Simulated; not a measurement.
## AcSi3 (AuCu3-type structure)

Method: LDA, scalar-relativistic; no spin polarisation; PAW, 600 eV, 8×8×8 k-mesh, Gaussian smearing of 0.05 eV. The datasets are the program's generated set soft_2.

```yaml
crystal:
  lattice:
    - [4.36486, 0.00000, 0.00000]
    - [0.00000, 4.36486, 0.00000]
    - [0.00000, 0.00000, 4.36486]
  atoms:
    - { symbol: Ac, position: [0.00000, 0.00000, 0.00000] }
    - { symbol: Si, position: [0.00000, 0.50000, 0.50000] }
    - { symbol: Si, position: [0.50000, 0.50000, 0.00000] }
    - { symbol: Si, position: [0.50000, 0.00000, 0.50000] }
```

This is a trial structure made by placing the elements on a prototype's sites, so it needn't be the stable form.

The cell is relaxed to zero pressure at this level.

The cell has space group Pm-3m (read at 0.01 Å). In it the stress is -0.06, -0.06, -0.06, 0.00, 0.00, 0.00 GPa and the largest force component 0.000 eV/Å. Each change below starts from this cell, without further relaxation. Stress is in GPa, positive in compression, in the order xx, yy, zz, yz, xz, xy; energies are counted from the cell above and are free energies with the smearing's entropy, which match forces and stress in a metal.

Question: What happens when atom 3 (Si) is moved by 0.05 Å along x?

Answer: The energy changes by 6.3 meV per cell, and the force on it along the shift is -0.251 eV/Å (−F/u = 5.03 eV/Å²). Stress: -0.04, 0.03, -0.05, 0.00, 0.00, 0.00.
```
atom  Fx (eV/Å)     Fy     Fz
 Ac1      0.279  0.000  0.000
 Si2     -0.042  0.000  0.000
 Si3     -0.251  0.000  0.000
 Si4      0.015  0.000  0.000
```
In a harmonic crystal the energy would rise by −½F·u = ½ × 5.03 × 0.05² eV = 6.3 meV, which matches.

Question: What stress follows from an engineering strain of -1 % in yz, atoms carried along?

Answer: -0.06, -0.05, -0.05, 0.55, 0.00, 0.00 GPa; the energy changes by 1.4 meV per cell.
The change of the stress over the strain gives a clamped-atom stiffness of about 55 GPa for this component.
In a harmonic crystal the energy would rise by V(½Cε² − σ₀ε), with σ₀ the stress of the unstrained cell, = 1.4 meV, which matches.

No spin–orbit coupling, a notable omission for heavy elements. The cell is a metal with an odd number of electrons, and spin polarisation wasn't tried.

Cost: 3 timed runs behind this (LDA single point; inputs of 4 atoms) needed 12 to 19 s of wall time each, on 4 threads (processor not recorded). The program was a development build.
